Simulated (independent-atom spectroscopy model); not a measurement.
**Al₅Rh₂: calculated X-ray and electron spectroscopy data**

Density 5.349 g/cm³ (from a DFT-relaxed cell); formula mass 341 g/mol; mass fractions Al 39.6 %, Rh 60.4 %.

**Core-loss edges.** Simulated for a thin specimen: atoms × partial cross section (first Born approximation, Dirac-Hartree-Slater continuum), single scattering, no white lines or giant resonances. Listed are K, p, d and f edges from 35 to 3200 eV; where a pair is split by more than 0.35 of the window only the lower edge is given, and overlap of windows is ignored.

Conditions: 300 keV beam, collection semi-angle 20 mrad, window 200 eV.

```csv
edge (eV),assignment,relative intensity,cross section (b)
47,"Rh N2,3",23.6,82900
72,"Al L2,3",100.0,140000
307,"Rh M4,5",9.5,33400
496,"Rh M2,3",1.2,4130
1559,Al K,0.19,268
3004,Rh L3,0.031,108
```

**X-ray fluorescence.** Simulated primary fluorescence of a thick homogeneous sample (Sherman equation, xraylib cascade cross sections); no secondary enhancement or detector response. Only a fixed set of main lines is modelled (Kα, Kβ; from Sc Lℓ, Lη, Lα, Lβ1-4,6,15, Lγ1-3; from Gd Mα and Mβ, which are rough), and Siegbahn partners within 80 eV are merged at their weighted mean. Lines under 1 keV or 0.3 % are left out.

Conditions: 17.479 keV photons, incidence 45°, take-off 45° from the surface.

```
energy (keV)  assignment  relative intensity  depth (μm)
       1.487    Al Kα1,2                10.6        0.79
       2.377       Rh Lℓ                 2.7         1.2
       2.519       Rh Lη                0.90         1.4
       2.696    Rh Lα1,2               100.0         1.7
       2.834      Rh Lβ1                40.1         1.9
       2.906    Rh Lβ3,4                23.7         2.0
       2.923      Rh Lβ6                0.84         2.1
       3.001   Rh Lβ2,15                 8.8         2.2
       3.144      Rh Lγ1                 1.7         1.2
       3.364    Rh Lγ2,3                 2.2         1.1
```

The depth is the 1/e sampling depth of each line in this geometry.

**Electron-excited X-ray lines.** Calculated thin-foil intensities (RBEB ionisation, xraylib yields and rates) for an ideal detector. Only a fixed set of main lines is modelled (Kα, Kβ; from Sc Lℓ, Lη, Lα, Lβ1-4,6,15, Lγ1-3; from Gd Mα and Mβ, which are rough), and Siegbahn partners within 80 eV are merged at their weighted mean. Lines under 0.5 % are left out.

Conditions: 80 keV beam, spectrum up to 40 keV.

```
energy (keV)  assignment  relative intensity
       1.487    Al Kα1,2               100.0
       1.554    Al Kβ1,3                 1.3
       2.377       Rh Lℓ                 1.9
       2.519       Rh Lη                0.54
       2.696    Rh Lα1,2                49.6
       2.834      Rh Lβ1                18.0
       2.906    Rh Lβ3,4                 4.2
       3.001   Rh Lβ2,15                 3.3
       3.144      Rh Lγ1                 1.2
       3.364    Rh Lγ2,3                0.72
      20.074      Rh Kα2                 4.2
      20.216      Rh Kα1                 7.9
      22.715    Rh Kβ1,3                 2.1
```

**Photoelectron survey.** Peak areas are calculated for a homogeneous solid (computed cross sections, dipole angular factors, TPP-2M paths, tabulated binding energies of the elements, no chemical shifts). The TPP-2M gap parameter is set to 0, which shortens the paths if the solid is an insulator. At this photon energy non-dipole terms are ignored and TPP-2M is extrapolated. Listed are full shells bound by more than 14 eV, with kinetic energy above 150 eV and area above 1 % of the strongest (a doublet is listed only if both partners pass the cuts on binding and kinetic energy, and then whole if its stronger partner passes 1 %); Auger lines and the 2s levels of N, O and F are left out, and shallow levels are bands in real solids.

Conditions: photon energy 9251.7 eV, 54.7° between source and analyser.

| binding energy (eV) | assignment | relative intensity |
| --- | --- | --- |
| 47.3 | Rh 4p3/2 | 3.4 |
| 50.5 | Rh 4p1/2 | 2.0 |
| 81.4 | Rh 4s | 3.9 |
| 117.8 | Al 2s | 3.9 |
| 307.2 | Rh 3d5/2 | 3.5 |
| 311.9 | Rh 3d3/2 | 2.5 |
| 496.5 | Rh 3p3/2 | 20.7 |
| 521.3 | Rh 3p1/2 | 11.8 |
| 628.1 | Rh 3s | 20.0 |
| 1559.0 | Al 1s | 53.6 |
| 3004.0 | Rh 2p3/2 | 100.0 |
| 3146.0 | Rh 2p1/2 | 56.6 |
| 3412.0 | Rh 2s | 76.8 |
